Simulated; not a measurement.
MgSiN2 in space group Pna2_1 (No. 33; N on 4a, N on 4a, Si on 4a, Mg on 4a), the unnamed program at the PBEsol level (PAW). The conduction-band minimum lies at Γ, with 1 equivalent valley. Second derivatives d²E/dk² of the lowest band at one valley (eV·Å²), along Cartesian directions:

```
direction  d²E/dk²
---------  -------
[100]        21.42
[010]        22.05
[001]        21.53
[110]        21.74
[101]        21.48
[011]        21.79
```

Problem. Find the principal effective masses, the density-of-states mass and the conductivity mass.

Solution. Off-diagonal terms follow from H_xy = H[110] − (H_xx + H_yy)/2, and m*/mₑ = 7.620 eV·Å² over each eigenvalue: 0.35, 0.35, 0.36. One valley's DOS mass (m₁m₂m₃)^(1/3) = 0.35, conductivity mass 3/(Σ 1/mᵢ) = 0.35 mₑ.

Problem. What effective density of states Nc follows at 300 K for parabolic valleys?

Solution. Nc = 2.509e19 × 1 × (0.35)^(3/2) ≈ 5.2e18 cm⁻³.

Problem. With the computed static dielectric constant 8.82 (mean of the diagonal), estimate a hydrogenic donor's binding energy and radius.

Solution. E = 13.606 eV × 0.35/8.82² ≈ 61 meV; a = 0.529 Å × ε/m* ≈ 13 Å. Semilocal masses tend to be too small where the gap is.

The cell was relaxed with PBEsol under the symmetry of its start; of distortions, only those at the zone centre were tested.

Potentials: the later of the program's two PAW sets.
